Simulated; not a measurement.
AgI (wurtzite, P6_3mc) at seven volumes, plane-wave PAW r²SCAN, shape and atoms relaxed at each. One row is withheld.

```
V (Å³/atom)  P (GPa)  gap on the k-mesh (eV)
-----------  -------  ----------------------
32.361             ?                       ?
33.428          2.11                    1.86
34.495          0.96                    1.86
35.561          0.00                    1.86
36.628         -0.79                    1.86
37.695         -1.45                    1.86
38.762         -1.99                    1.86
```

Question: Fit the shown pressures and predict the withheld one.

Answer: P = (3/2)B₀(x^(7/2) − x^(5/2))[1 + (3/4)(B′ − 4)(x − 1)] with x = (V₀/V)^(2/3). Least squares on the six rows gives V₀ = 35.563 Å³/atom, B₀ = 29.0 GPa, B′ = 5.25. At V = 32.361, x = 1.0649 and P = 3.51 GPa. The run itself gave 3.51 GPa.

The gap hardly changes with volume over this range: at the withheld volume the run gave 1.87 eV.

Symmetry was held in the r²SCAN relaxation; of distortions, only those at the zone centre were tested. The run is not spin-polarised. Scalar-relativistic: spin–orbit coupling is off unless named, which matters more the heavier the elements.

Potentials: the earlier of the program's two PAW sets. The files were generated under PBE; for other functionals the program regenerates the frozen cores, and for LDA and PBEsol the local potential too.
